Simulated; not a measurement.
# Vacancy hop by nudged elastic band: BiSBr

Run with:

```bash
dft run input.yaml --threads 4 --pin off --max-ram 8192MiB --backend cpu --events-out ev --progress --plain --runs-dir out
```

The input file (plane waves):

```yaml
crystal:
  lattice:
    - [8.130486, 0.0, 0.0]
    - [0.0, 9.83363, 0.0]
    - [0.0, 0.0, 8.130486]
  atoms:
    - { symbol: Bi, position: [0.13528912, 0.13321337, 0.12466121] }
    - { symbol: Bi, position: [0.85834868, 0.86279655, 0.37445987] }
    - { symbol: Bi, position: [0.6376019, 0.35982482, 0.12549509] }
    - { symbol: Bi, position: [0.36145051, 0.63629374, 0.37100082] }
    - { symbol: S, position: [0.20303033, 0.96040433, 0.37276673] }
    - { symbol: S, position: [0.29850449, 0.46135313, 0.12256272] }
    - { symbol: S, position: [0.69857924, 0.54102619, 0.37343833] }
    - { symbol: Br, position: [0.47848474, 0.81725623, 0.11978934] }
    - { symbol: Br, position: [0.52256029, 0.17990799, 0.37083313] }
    - { symbol: Br, position: [0.97998477, 0.68478992, 0.12552016] }
    - { symbol: Br, position: [0.02186382, 0.31998766, 0.37550654] }
    - { symbol: Bi, position: [0.13875246, 0.13372317, 0.62458473] }
    - { symbol: Bi, position: [0.86056015, 0.86783519, 0.87414955] }
    - { symbol: Bi, position: [0.63754576, 0.36554566, 0.62187774] }
    - { symbol: Bi, position: [0.36360603, 0.6333647, 0.8775723] }
    - { symbol: S, position: [0.80072576, 0.04020311, 0.62587725] }
    - { symbol: S, position: [0.20044183, 0.95712628, 0.8717367] }
    - { symbol: S, position: [0.29979761, 0.45808545, 0.62595745] }
    - { symbol: S, position: [0.70326881, 0.53963151, 0.87525627] }
    - { symbol: Br, position: [0.47573285, 0.82043938, 0.62683077] }
    - { symbol: Br, position: [0.52279762, 0.17944964, 0.87270162] }
    - { symbol: Br, position: [0.98480031, 0.67787165, 0.62477553] }
    - { symbol: Br, position: [0.01757826, 0.32242013, 0.87616789] }
kpoints:
  mp_grid: { grid: [2, 2, 2] }
magnetization:
  spin_polarized: false
scf:
  occupations: { method: fermi_dirac, width: 0.05 }
hamiltonian:
  pseudopotentials: { kind: paw }
  xc: pbe
basis:
  ecutwfc: 420
neb:
  images: 5
  relax_end_points: true
  climbing: true
  f_tol: 0.05
  max_iterations: 40
  order_check: false
  final_atoms:
    - { symbol: Bi, position: [0.13528912, 0.13321337, 0.12466121] }
    - { symbol: Bi, position: [0.85834868, 0.86279655, 0.37445987] }
    - { symbol: Bi, position: [0.6376019, 0.35982482, 0.12549509] }
    - { symbol: Bi, position: [0.36145051, 0.63629374, 0.37100082] }
    - { symbol: S, position: [-0.20532418, 1.04275376, 0.12701593] }
    - { symbol: S, position: [0.29850449, 0.46135313, 0.12256272] }
    - { symbol: S, position: [0.69857924, 0.54102619, 0.37343833] }
    - { symbol: Br, position: [0.47848474, 0.81725623, 0.11978934] }
    - { symbol: Br, position: [0.52256029, 0.17990799, 0.37083313] }
    - { symbol: Br, position: [0.97998477, 0.68478992, 0.12552016] }
    - { symbol: Br, position: [0.02186382, 0.31998766, 0.37550654] }
    - { symbol: Bi, position: [0.13875246, 0.13372317, 0.62458473] }
    - { symbol: Bi, position: [0.86056015, 0.86783519, 0.87414955] }
    - { symbol: Bi, position: [0.63754576, 0.36554566, 0.62187774] }
    - { symbol: Bi, position: [0.36360603, 0.6333647, 0.8775723] }
    - { symbol: S, position: [0.80072576, 0.04020311, 0.62587725] }
    - { symbol: S, position: [0.20044183, 0.95712628, 0.8717367] }
    - { symbol: S, position: [0.29979761, 0.45808545, 0.62595745] }
    - { symbol: S, position: [0.70326881, 0.53963151, 0.87525627] }
    - { symbol: Br, position: [0.47573285, 0.82043938, 0.62683077] }
    - { symbol: Br, position: [0.52279762, 0.17944964, 0.87270162] }
    - { symbol: Br, position: [0.98480031, 0.67787165, 0.62477553] }
    - { symbol: Br, position: [0.01757826, 0.32242013, 0.87616789] }
```

Origin of the cell: a database entry, scaled a little.

The cell is 1×1×2 cells of BiSBr with one S taken out; atom 5 (S) hops into the empty site, 3.96 Å away before the end points are relaxed. All atoms were shaken by about 0.02 Å first.

Output (shortened):

```
Warning: neb: disabling space-group detection — the band's intermediate images generally break the endpoint symmetry, so no spatial operation reduces the k-mesh or symmetrises the density, ex […]
Pseudopotentials: kind: paw
Pseudopotential: Bi, paw, valence charge 15, recommended cutoff 420 eV (normal), Bi.paw
Pseudopotential: S, paw, valence charge 6, recommended cutoff 420 eV (normal), S.paw
Pseudopotential: Br, paw, valence charge 7, recommended cutoff 420 eV (normal), Br.paw
Functional definition: PBE
  exchange = pbe_x(kappa = kappa, mu = beta*pi^2/3)
  correlation = pbe_c(beta = beta)
parallel-image band execution: 4 concurrent image workers
NEB image 0
Crystal: 23 atoms, lattice volume = 650.050 Å³
Basis set: ecut = 420 eV, 12737 PW (Γ), exchange–correlation on 120×144×120 points (8 copies of the dense FFT grid, shifted against one another)
[… 9 lines left out …]
Initial density: superposition of atomic densities (neutral atoms: chi_scale 0, normalization atom), corrected by the library's trained network
Functional: x = pbe(κ = 0.804, μ = 0.219515), c = pbe(β = 0.066725)
SCF iter   1: F=—  HF=-127760.485396 eV  Δρ=2.26e-3  dr2=1.42e-1  defer=4
SCF iter   2: F=—  HF=-127760.459979 eV  Δρ=1.20e-3  dr2=2.23e-2  defer=56
SCF iter   3: F=—  HF=-127760.458063 eV  Δρ=4.96e-4  dr2=4.20e-3  defer=56
[… 3 lines left out …]
SCF iter   7: F=—  HF=-127760.458273 eV  Δρ=1.34e-5  dr2=3.04e-6  defer=77
SCF iter   8: F=—  HF=-127760.458275 eV  Δρ=5.82e-6  dr2=5.23e-7  defer=77
SCF iter   9: F=-127760.458275 eV  HF=-127760.458275 eV  Δρ=2.39e-6  dr2=8.84e-8
NEB iter   1: max|band force component| = 3.445e1 eV/Å  barrier→ = 19.5680 eV  barrier← = 19.5680 eV  Δτ_max = 0.2000 Å  (78 SCF iters)
NEB iter   2: max|band force component| = 1.292e1 eV/Å  barrier→ = 8.0591 eV  barrier← = 8.0591 eV  Δτ_max = 0.1991 Å  (50 SCF iters)
NEB iter   3: max|band force component| = 6.254e0 eV/Å  barrier→ = 4.7888 eV  barrier← = 4.7888 eV  Δτ_max = 0.2000 Å  (48 SCF iters)
NEB iter   4: max|band force component| = 2.745e0 eV/Å  barrier→ = 3.0985 eV  barrier← = 3.0985 eV  Δτ_max = 0.1964 Å  (48 SCF iters)
NEB iter   5: max|band force component| = 1.140e0 eV/Å  barrier→ = 2.4058 eV  barrier← = 2.4059 eV  Δτ_max = 0.1946 Å  (47 SCF iters)
NEB iter   6: max|band force component| = 5.015e-1 eV/Å  barrier→ = 2.0977 eV  barrier← = 2.0977 eV  Δτ_max = 0.2000 Å  (45 SCF iters)
NEB iter   7: max|band force component| = 4.047e-1 eV/Å  barrier→ = 1.8620 eV  barrier← = 1.8620 eV  CI = image 3  Δτ_max = 0.1969 Å  (45 SCF iters)
NEB iter   8: max|band force component| = 3.827e-1 eV/Å  barrier→ = 1.8788 eV  barrier← = 1.8789 eV  CI = image 3  Δτ_max = 0.1946 Å  (40 SCF iters)
NEB iter   9: max|band force component| = 2.932e-1 eV/Å  barrier→ = 1.7363 eV  barrier← = 1.7363 eV  CI = image 3  Δτ_max = 0.1623 Å  (43 SCF iters)
NEB iter  10: max|band force component| = 3.101e-1 eV/Å  barrier→ = 1.6463 eV  barrier← = 1.6463 eV  CI = image 3  Δτ_max = 0.0814 Å  (40 SCF iters)
NEB iter  11: max|band force component| = 4.330e-1 eV/Å  barrier→ = 1.5974 eV  barrier← = 1.5975 eV  CI = image 3  Δτ_max = 0.0813 Å  (40 SCF iters)
NEB iter  12: max|band force component| = 3.933e-1 eV/Å  barrier→ = 1.5783 eV  barrier← = 1.5783 eV  CI = image 3  Δτ_max = 0.1627 Å  (38 SCF iters)
NEB iter  13: max|band force component| = 3.003e-1 eV/Å  barrier→ = 1.5712 eV  barrier← = 1.5712 eV  CI = image 3  Δτ_max = 0.0810 Å  (36 SCF iters)
NEB iter  14: max|band force component| = 8.113e-2 eV/Å  barrier→ = 1.5646 eV  barrier← = 1.5646 eV  CI = image 3  Δτ_max = 0.0849 Å  (36 SCF iters)
NEB iter  15: max|band force component| = 6.844e-2 eV/Å  barrier→ = 1.5622 eV  barrier← = 1.5622 eV  CI = image 3  Δτ_max = 0.0516 Å  (36 SCF iters)
NEB iter  16: max|band force component| = 4.638e-2 eV/Å  barrier→ = 1.5601 eV  barrier← = 1.5601 eV  CI = image 3  Δτ_max = 0.0000 Å  (35 SCF iters)
--- NEB band (7 images, 16 band iterations, 705 SCF iterations, 179 more in tests of the images' electronic states and relaxations of end points) ---
  forward barrier  = 1.560068 eV
  backward barrier = 1.560085 eV
  lagrangian_above_aufbau_ev (what the smearing adds, to first order; not taken off the barriers): saddle image -0.028963 eV, end points -0.000000 and -0.000000 eV
  climbing image's point = of an order that was not read
  energies are F+E_penalty+E_count in eV, relative to image 0
  image     s (Å)  Δ vs image 0  max|band force component| (eV/Å)
      0    0.0000      0.000000                                 —
      1    0.8415      0.283751                          3.260e-2
      2    1.6828      1.272186                          3.261e-2
  *   3    2.5243      1.560068                          2.440e-2
      4    3.8888      0.989957                          2.051e-2
      5    5.2536      0.044872                          4.638e-2
      6    6.6186     -0.000017                                 —
```

The converged band:

```
image  path over all atoms (Å)  ΔF (eV)    S x      y  z (Å)
    0                     0.00    0.000   1.32   9.31   2.99
    1                     0.84    0.284   0.97   9.35   2.79
    2                     1.68    1.272   0.54   9.55   2.51
    3                     2.52    1.560   0.06   9.70   2.04
    4                     3.89    0.990  -0.89  10.09   1.47
    5                     5.25    0.045  -1.22  10.33   1.14
    6                     6.62    0.000  -1.49  10.37   0.92
```

Highest image (3), forces in eV/Å:

```xyz
23
Lattice="8.130 0.000 0.000 0.000 9.834 0.000 0.000 0.000 8.130" Properties=species:S:1:pos:R:3:forces:R:3 pbc="T T T" image=3
Bi    1.683    1.533    0.727   -0.007   -0.015   -0.001
Bi    6.370    8.430    3.457   -0.021   -0.005   -0.008
Bi    5.443    3.775    0.982   -0.010   -0.010   -0.002
Bi    2.703    6.089    3.036    0.006    0.005    0.003
S     0.064    9.703    2.036    0.023    0.022   -0.008
S     2.814    4.340    0.948    0.004    0.009    0.001
S     5.336    5.511    3.090   -0.010   -0.003   -0.001
Br    4.063    8.158    1.081   -0.008   -0.005    0.005
Br    4.104    1.644    2.928    0.018   -0.004   -0.003
Br    8.313    6.384    0.838   -0.007    0.002    0.003
Br   -0.140    3.310    3.061   -0.008    0.006    0.013
Bi    0.989    1.090    4.675   -0.025   -0.004   -0.012
Bi    7.196    8.668    7.614    0.013   -0.004   -0.008
Bi    5.224    3.659    5.026    0.009   -0.009   -0.009
Bi    2.878    6.188    7.127    0.009   -0.003    0.010
S     6.683    0.459    5.271    0.022    0.009    0.005
S     1.455    9.436    7.009   -0.008   -0.004    0.005
S     2.653    4.331    5.103    0.006   -0.005   -0.006
S     5.457    5.520    7.030   -0.008    0.006    0.004
Br    3.787    8.212    4.942    0.006    0.003    0.000
Br    4.238    1.670    7.241    0.004    0.006    0.004
Br    8.275    6.815    4.840   -0.013    0.010    0.003
Br   -0.176    3.016    7.311    0.004   -0.008    0.003
```

Barrier of this path: 1.56 eV forwards, 1.56 eV backwards, after 16 band iterations.

Caveats: no spin-orbit coupling, though heavy elements are present; the k mesh is coarse if the cell is a metal; a small cell with a neutral vacancy and no spin, whose shape can make like sites unlike; the cell is held at a rescaled volume, and strain moves barriers; the hop was drawn among near neighbours and need not be the easiest path; few images and a loose tolerance, and neither the top nor the ends were tested for their order; another atom moves far along the path.

It ran for 15 min on 4 threads of Intel(R) Xeon(R) 6975P-C (Granite Rapids), on a shared host, peak memory 4.4 GiB, from the program's own first density.
